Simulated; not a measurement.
```cif
data_Cu30
_chemical_formula_sum 'Cu30'
_space_group_name_H-M_alt 'P42/mnm'
_space_group_IT_number 136
_space_group_name_Hall '-P 4n 2n'
_cell_length_a 8.84320
_cell_length_b 8.84320
_cell_length_c 4.68441
_cell_angle_alpha 90.000
_cell_angle_beta 90.000
_cell_angle_gamma 90.000
loop_
_atom_site_label
_atom_site_type_symbol
_atom_site_symmetry_multiplicity
_atom_site_Wyckoff_symbol
_atom_site_fract_x
_atom_site_fract_y
_atom_site_fract_z
_atom_site_occupancy
Cu1 Cu 8 i 0.13326 0.53803 0.00000 1
Cu2 Cu 8 i 0.06667 0.26461 0.00000 1
Cu3 Cu 8 j 0.31826 0.31826 0.24940 1
Cu4 Cu 4 g 0.09863 0.09863 0.50000 1
Cu5 Cu 2 a 0.00000 0.00000 0.00000 1
```

Question: List the strongest reflections for Mo Kα radiation (λ = 0.71073 Å).

Answer: Simulated powder pattern, Mo Kα, λ = 0.71073 Å (kinematic, ideal powder, no thermal factors, no anomalous dispersion; the 30 strongest lines at most, above 1 %, up to 2θ = 45°):

```csv
2θ (°),I/Imax (%),hkl
17.02,6.4,(311)
17.45,23,(002)
19.07,92,(410)
19.63,40,(330)
19.77,36,(202)
20.31,72,(212)
21.00,100,(411)
21.51,52,(331)
21.86,12,(222)
22.83,17,(312)
30.65,6.8,(522)
32.42,17,(532)
32.70,24,(413)
33.02,7.1,(550)+(710)
33.04,13,(333)
33.10,11,(602)
33.44,7.7,(612)
34.02,16,(720)
34.21,9.0,(551)+(711)
34.43,5.7,(622)
34.76,5.4,(542)
35.18,12,(721)
35.33,11,(004)
38.70,9.6,(820)
39.75,6.7,(821)
39.87,4.2,(660)
40.45,15,(414)+(750)
40.74,6.7,(334)
41.92,9.7,(742)+(812)
43.51,5.5,(723)
```

The structure was relaxed: PBE, not spin-polarised, no dispersion term. These elements were put into this structure type; it need not be a real phase. Analysis: spglib and pymatgen, 0.01 Å.
